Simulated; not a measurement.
TiPbO$_{3}$ (cubic perovskite, space group No. 221) at seven volumes, the unnamed program at the HSE06 level (PAW), scaled uniformly. One row is withheld.

```
V (Å³/atom)  P (GPa)
-----------  -------
10.985             ?
11.347         13.97
11.709          6.42
12.071         -0.01
12.433         -5.48
12.795        -10.13
13.157        -14.08
```

Problem. Fit the shown pressures and predict the withheld one.

Solution. P = (3/2)B₀(x^(7/2) − x^(5/2))[1 + (3/4)(B′ − 4)(x − 1)] with x = (V₀/V)^(2/3). Least squares on the six rows gives V₀ = 12.070 Å³/atom, B₀ = 197 GPa, B′ = 4.40. At V = 10.985, x = 1.0648 and P = 22.84 GPa. The run itself gave 22.85 GPa.

Space group Pm-3m (cubic perovskite). This is a known high-temperature phase of the composition, computed here at zero temperature. Symmetry was held in the HSE06 relaxation; whether a distortion lowers the energy is not shown. The run is not spin-polarised. Scalar-relativistic: spin–orbit coupling is off unless named, which matters more the heavier the elements.

Potentials: the later of the program's two PAW sets.
